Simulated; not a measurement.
**Zn3Sb4O6F6: gradients before and after relaxing the atoms**

Start: a refined structure from the COD, taken as it stands.

```cif
data_Zn3Sb4O6F6
_symmetry_space_group_name_H-M 'I-43m'
_symmetry_Int_Tables_number 217
_cell_length_a 8.1291
_cell_length_b 8.1291
_cell_length_c 8.1291
_cell_angle_alpha 90.000
_cell_angle_beta 90.000
_cell_angle_gamma 90.000
loop_
_atom_site_label
_atom_site_type_symbol
_atom_site_symmetry_multiplicity
_atom_site_Wyckoff_symbol
_atom_site_fract_x
_atom_site_fract_y
_atom_site_fract_z
Zn Zn 6 b 0.5000 0.0000 0.0000
Sb Sb 8 c 0.8396 0.1604 0.1604
O O 12 e 0.7496 0.0000 0.0000
F F 12 d 0.5000 0.0000 0.2500
```

One atom of each set is listed; the run and its k-mesh use a cell of 19 atoms with edges of 7.04, 7.04, 7.04 Å.

Computed with an electronic-structure code: DFT, PBE, plane waves and PAW, scalar-relativistic, 420 eV cutoff, Γ-centred 4×4×4 k-points, Fermi–Dirac smearing 0.02 eV.

The largest force at the start is 1.1 eV/Å. Relaxing the ions at fixed cell moves them by 0.039 Å at most (atom 4, Sb) and 0.018 Å rms. End positions:

Zn (0.5000, 0.0000, 0.0000)
Sb (0.8368, 0.1632, 0.1632)
O (0.7488, 0.0000, 0.0000)
F (0.5000, 0.0000, 0.2500)

```tsv
site	moved (Å)	first shell before	first shell after	V_zz before (10²¹ V/m²)	η before
Zn	0.000	2 O at 2.03 Å, 4 F at 2.03 Å	2 O at 2.02 Å, 4 F at 2.03 Å	-2.48	0.00
Sb	0.039	3 O at 1.98 Å	3 O at 2.01 Å	-37.0	0.00
O	0.006	2 Sb at 1.98 Å, 1 Zn at 2.03 Å	2 Sb at 2.01 Å, 1 Zn at 2.02 Å	9.03	0.89
F	0.000	2 Zn at 2.03 Å, angle 180°	2 Zn at 2.03 Å, angle 180°	8.34	0.00
```

Task: What are V_zz and η after the relaxation?

Result: 

```csv
site,V_zz after,η after,change of V_zz
Zn,-3.11,0.00,-0.63
Sb,-36.2,0.00,+0.74
O,9.54,0.81,+0.51
F,7.93,0.00,-0.41
```

The largest change of V_zz is on Sb, from -37.0 to -36.2. In per cent, |V_zz| changes by +25 on Zn, -2 on Sb, +6 on O, -5 on F (all sites that start above 0.5).

Without spin–orbit coupling (the program notes it for Sb) the gradients can shift by some per cent, and by up to a factor of two, as the program warns. With these PAW files V_zz is typically within 2 to 3 % of all-electron values, but misses above 10 % occur on Sb.
Before: At this cell the PBE pressure is 7 GPa, so with PBE the cell would grow if it were relaxed.
After: At this cell the PBE pressure is 5 GPa, so with PBE the cell would grow if it were relaxed.

Of two timed runs behind this (inputs of 19 atoms), the shorter took 17 s of wall time and the longer 41 s, on one thread of AMD EPYC 9R14 (Zen 4). Launch command: `dft run input.yaml --threads 1 --pin off --max-ram 3072MiB --backend cpu --events-out ev --progress --plain --runs-dir out`. The hosts were shared with other jobs. The program was a development build.
